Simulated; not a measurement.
Relaxed FeS2 (marcasite type, space group Pnnm):

```
FeS2
1.0
    4.36746     0.00000     0.00000
    0.00000     5.33315     0.00000
    0.00000     0.00000     3.34448
Fe S
2 4
Direct
  0.50000   0.50000   0.50000
  0.00000   0.00000   0.00000
  0.70718   0.87440   0.50000
  0.20718   0.62560   0.00000
  0.79282   0.37440   0.00000
  0.29282   0.12560   0.50000
```

In this cell atom 4 (S, nearest neighbour Fe at 2.192 Å; its periodic images, 3.3 Å or more away, move with it) is moved by u·(0.707, 0.707, 0.000) + v·(0.000, 0.000, 1.000); the rest is frozen.

Method: PBEsol (plane waves to 420 eV, PAW, scalar-relativistic). k mesh 6×5×8 (Γ-centred), Fermi-Dirac smearing 0.05 eV. E stands for the smeared free energy. Points where atoms come too close for the PAW data are left out (x in tables, blank in figures). As the smearing reaches across the gap at some points, energies and forces of such displacements shift with the k mesh and the smearing. FeS2 is run without spin polarisation. FeS2 was relaxed with its symmetry unable to fall. Relaxed FeS2 has the space group of a phase filed in the COD or a table of measured cells, and wasn't matched to it further. The PAW data are the program's earlier set. The zero of ΔE is the undisplaced structure. Axes are in Å.

Question: Give the computed ΔE (meV/cell) at all points of the grid u = -0.720, -0.360, 0.000, 0.360, 0.720 by v = -0.720, -0.360, 0.000, 0.360, 0.720.

Answer: ΔE (meV/cell), with u across and v down:

| v \ u | -0.720 | -0.360 | 0.000 | 0.360 | 0.720 |
|---|---|---|---|---|---|
| -0.720 | 4966 | 2657 | x | x | x |
| -0.360 | 6271 | 1547 | 839 | 1648 | 3080 |
| 0.000 | x | 1079 | 0 | 700 | 2297 |
| 0.360 | 6271 | 1547 | 839 | 1648 | 3080 |
| 0.720 | 4966 | 2657 | x | x | x |

(A displaced cell: forces are minus the slopes of the energy, force constants its curvatures, and phonons follow from these.)
